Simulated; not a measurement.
## ThH₃

The computed numbers are results of PBEsol, scalar-relativistic (no spin polarisation) in a plane-wave PAW code at 420 eV, Γ-centred 12×12×12 mesh, 0.05 eV Gaussian smearing; PAW files: the program's generated set soft_2.

```
CELL_PARAMETERS angstrom
-1.73922 1.73922 3.25122
1.73922 -1.73922 3.25122
1.73922 1.73922 -3.25122
ATOMIC_POSITIONS crystal
H 0.75000 0.25000 0.50000
H 0.25000 0.75000 0.50000
H 0.50000 0.50000 0.00000
Th 0.00000 0.00000 0.00000
```

The chain of runs began from a structure of the Materials Project database, expanded in volume; all values here are this work's own. Such entries can be computed or ordered models and not known phases.

The cell has space group I4/mmm (read at 0.01 Å). In it the stress is 0.01, 0.01, 0.01, 0.00, 0.00, 0.00 GPa and the largest force component 0.000 eV/Å. Each change below starts from this cell, without further relaxation. Stress is in GPa, positive in compression, in the order xx, yy, zz, yz, xz, xy; energies are counted from the cell above and are free energies with the smearing's entropy, which match forces and stress in a metal.

**Question.** What happens when atom 2 (H) is moved by 0.08 Å along z?

**Answer.** The energy changes by 12.2 meV per cell, and the force on it along the shift is -0.304 eV/Å (−F/u = 3.80 eV/Å²). Stress: -0.60, 0.89, 0.12, 0.00, 0.00, 0.00.
```
atom  Fx (eV/Å)     Fy      Fz
  H1      0.000  0.000   0.009
  H2      0.000  0.000  -0.304
  H3      0.000  0.000   0.037
 Th4      0.000  0.000   0.258
```
In a harmonic crystal the energy would rise by −½F·u = ½ × 3.80 × 0.08² eV = 12.2 meV, which matches.

**Question.** What stress follows from an engineering strain of -2 % in xx, atoms carried along?

**Answer.** 5.21, 0.67, 1.36, 0.00, 0.00, 0.00 GPa; the energy changes by 12.5 meV per cell.
```tsv
atom	Fx (eV/Å)	Fy	Fz
H1	0.000	0.000	-0.049
H2	0.000	0.000	0.049
H3	0.000	0.000	0.000
Th4	0.000	0.000	0.000
```
The change of the stress over the strain gives a clamped-atom stiffness of about 260 GPa for this component, a secant value that lies under the elastic constant in tension and over it in compression, by several per cent for each per cent of strain.
In a harmonic crystal the energy would rise by V(½Cε² − σ₀ε), with σ₀ the stress of the unstrained cell, = 12.8 meV, which matches.

For elements this heavy, spin–orbit coupling would shift levels and gaps; it isn't included here. The cell is a metal with an odd number of electrons, and spin polarisation wasn't tried.

Run times: 3 timed runs behind this (PBEsol single point; inputs of 4 atoms) took 2.5 to 6.9 s of wall time each, on 4 threads (processor not recorded). Launch command: `dft run input.yaml --threads 4 --pin off --max-ram 4096MiB --backend cpu --events-out ev --progress --plain --runs-dir out`. The program was a development build.
